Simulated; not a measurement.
An input:

Input:
```yaml
crystal:
  lattice:
    - [1.9670318447, -5.0369369425, 0.0]
    - [1.9670318447, 5.0369369425, 0.0]
    - [0.0, 0.0, 9.6823832931]
  atoms:
    - { symbol: Sb, position: [0.6348664542, 0.3651335458, 0.5647940219] }
    - { symbol: Sb, position: [0.3651335458, 0.6348664542, 0.4352059781] }
    - { symbol: Sb, position: [0.3651335458, 0.6348664542, 0.0647940219] }
    - { symbol: Sb, position: [0.6348664542, 0.3651335458, 0.9352059781] }
    - { symbol: O, position: [0.7062615233, 0.2937384767, 0.75] }
    - { symbol: O, position: [0.2937384767, 0.7062615233, 0.25] }
    - { symbol: O, position: [0.4498582609, 0.5501417391, 0.6188697191] }
    - { symbol: O, position: [0.5501417391, 0.4498582609, 0.3811302809] }
    - { symbol: O, position: [0.5501417391, 0.4498582609, 0.1188697191] }
    - { symbol: O, position: [0.4498582609, 0.5501417391, 0.8811302809] }
    - { symbol: O, position: [0.1835476265, 0.8164523735, 0.536712688] }
    - { symbol: O, position: [0.8164523735, 0.1835476265, 0.463287312] }
    - { symbol: O, position: [0.8164523735, 0.1835476265, 0.036712688] }
    - { symbol: O, position: [0.1835476265, 0.8164523735, 0.963287312] }
kpoints:
  mp_grid: { grid: [8, 8, 3] }
  band_path:
    path:
      - [[0.0, 0.0, 0.0], [-0.5, 0.5, 0.0], [-0.2881267479, 0.7118732521, 0.0]]  # Γ-Y-C_0
      - [[0.2881267479, 0.2881267479, 0.0], [0.0, 0.0, 0.0], [0.0, 0.0, 0.5], [0.2881267479, 0.2881267479, 0.5]]  # Σ_0-Γ-Z-A_0
      - [[-0.2881267479, 0.7118732521, 0.5], [-0.5, 0.5, 0.5], [-0.5, 0.5, 0.0]]  # E_0-T-Y
      - [[0.0, 0.0, 0.0], [0.0, 0.5, 0.0], [0.0, 0.5, 0.5], [0.0, 0.0, 0.5], [-0.5, 0.5, 0.5]]  # Γ-S-R-Z-T
      - [VBM, CBM]
    npoints: 5
hamiltonian:
  xc: r2scan
  pseudopotentials: { paw: { folder: ./paw }, kind: paw }
scf:
  n_extra_bands: 28
  convergence: { dr2_threshold: 0.0000000001 }
  occupations: { method: fixed }
checkpoint: { write: static.run }
output:
  forces: true
  stress: true
  eigenvalues: true
  cutoff_correction: 700 eV
  dos:
    e_range: [-15.0, 12.0]
    de: 0.05
    nscf_kmesh: { grid: [11, 11, 5] }
    projected: { site_lists: { cell: [O, Sb] } }
```

Q: How many symmetry operations and irreducible k-points will the run report?

A: 8 operations, 42 of 192 k-points.

Q: With a cutoff of 500 eV, how many plane waves at Γ?

A: 4871.

It took roughly 11 core-minutes on shared server cores.

Space group Cmcm. The first step of the workflow began from a Materials Project structure, measured or hypothetical; the Crystallography Open Database copy checked does not list it. COD files the formula under space group No. 15, so this cell is another polymorph or a model. Its standing as an ambient phase is unchecked. The r²SCAN relaxation kept the symmetry of its start; whether a distortion lowers the energy is not shown. Spin–orbit coupling is left out wherever it is not named.

Potentials: the earlier of the program's two PAW sets. The files were generated under PBE; for other functionals the program regenerates the frozen cores, and for LDA and PBEsol the local potential too.

The program is a plane-wave DFT code.
